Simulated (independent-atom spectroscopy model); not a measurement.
# Angle-resolved photoemission from 22 nm In on SiO₂

Model calculation of the angle-resolved photoelectron peak ratio of a uniform film on a substrate, with effective attenuation lengths from TPP-2M inelastic mean free paths (nominal band gaps) corrected for elastic scattering by the single-scattering albedo, Dirac-Hartree-Slater cross sections, magic-angle geometry in the dipole approximation. Angles are from the surface normal. Film In (6.51 g/cm³) on SiO₂ (2.2 g/cm³), photon energy 5414.7 eV, peaks In 2p3/2 (film) and Si 1s (substrate).

Attenuation lengths: 3.12 nm for the film peak in the film, 6.12 nm for the substrate peak in the film and 8.08 nm in the substrate.

The ratio is R = R∞·[1 − exp(−d/(L_f cos θ))]/exp(−d/(L_s cos θ)), with L_f and L_s the first two lengths and R∞ = 3.671 the ratio of the bulk signals, which holds the third.

```
emission angle (°)  film/substrate ratio
                 0                   133
                10                   141
                20                   168
                30                   233
```
